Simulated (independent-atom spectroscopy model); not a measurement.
# X-ray reflectivity of Sc / PbS / Be / WS₂ / GaAs

Model calculation of the specular X-ray reflectivity by Parratt recursion with Névot-Croce roughness and Henke factors; no beam divergence or background; θ is the grazing angle of incidence, not 2θ. Photon energy 8047.8 eV; layers from the top.

| layer | density (g/cm³) | thickness (nm) | roughness of its top (nm) |
| --- | --- | --- | --- |
| Sc | 2.82 | 4.61 | 0.21 |
| PbS | 7.1 | 8.68 | 0.32 |
| Be | 1.57 | 33.9 | 0.99 |
| WS₂ | 7.37 | 23.1 | 0.75 |
| GaAs | 5.32 | substrate | 0.15 |

(θ (°), log₁₀ R): (0.060, -0.01), (0.070, -0.02), (0.080, -0.02), (0.090, -0.02), (0.100, -0.03), (0.110, -0.03), (0.120, -0.03), (0.130, -0.04), (0.140, -0.04), (0.150, -0.04), (0.160, -0.05), (0.170, -0.05), (0.180, -0.06), (0.190, -0.07), (0.200, -0.27), (0.210, -0.06), (0.220, -0.08), (0.230, -0.09), (0.240, -0.10), (0.250, -0.13), (0.260, -0.28), (0.270, -0.13), (0.280, -0.10), (0.290, -0.12), (0.300, -0.15), (0.310, -0.19), (0.320, -0.26), (0.330, -0.52), (0.340, -1.34), (0.350, -0.30), (0.360, -0.25), (0.370, -0.31), (0.380, -0.43), (0.390, -0.64), (0.400, -0.92), (0.410, -1.22), (0.420, -1.69), (0.430, -2.01), (0.440, -1.44), (0.450, -1.15)

The reflectivity stays below one half from 0.37° on. Away from its ends the grid shows 4 minima deeper than 0.02 in log₁₀ R, and log₁₀ R is -1.2 at 0.45°.
